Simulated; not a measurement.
Ti: computed property card

Ti:
```
CELL_PARAMETERS angstrom
      0.00000     2.93237     2.93237
      2.93237     0.00000     2.93237
      2.93237     2.93237     0.00000
ATOMIC_POSITIONS crystal
  Ti 0.00000 0.00000 0.00000
  Ti 0.25000 0.25000 0.25000
```
Starting moments (μB, in the order of the atoms Ti Ti): 2.1 2.1.

Space group Fd-3m (No. 227), diamond; conventional cell a = b = c = 5.865 Å, α = β = γ = 90.00°.

Method: PBEsol (plane waves, PAW). Geometry: relaxed at this level of theory. Other levels are named where they apply.

### Cell and energy

- Volume per atom: 25.21 Å³
- Density: 3.15 g/cm³

### Electronic structure

- Electronic character: metallic (no gap)
- Density of states at the Fermi level: 1.8 states/eV per atom (mean over ±0.08 eV)

### Magnetism

- Magnetic order = ferromagnetic
- Net moment = 2.15 μB per atom

### Mechanics

- Bulk modulus (Birch–Murnaghan fit): 222 kbar
- Pressure derivative B′: 1.1
- Elastic constants (relaxed ions, GPa): C11 = -17.6, C12 = 41.4, C44 = -149
- Mechanical stability: unstable (C has a negative eigenvalue)

The start of the workflow was typed in or built on a structure type; neither database checked (COD, Materials Project) lists it. It is not the phase usual at ambient conditions (space group No. 194). Symmetry was held in the PBEsol relaxation. Spin order of the final state: ferromagnetic, chosen from 4 collinear starts compared on coarse meshes (ties went to the first, and starts can fall back to one state), not a proven ground state. As this level gives no gap, shear constants depend on the k-mesh and smearing (Fermi–Dirac, 0.1 eV here).

Potentials: the later of the program's two PAW sets.
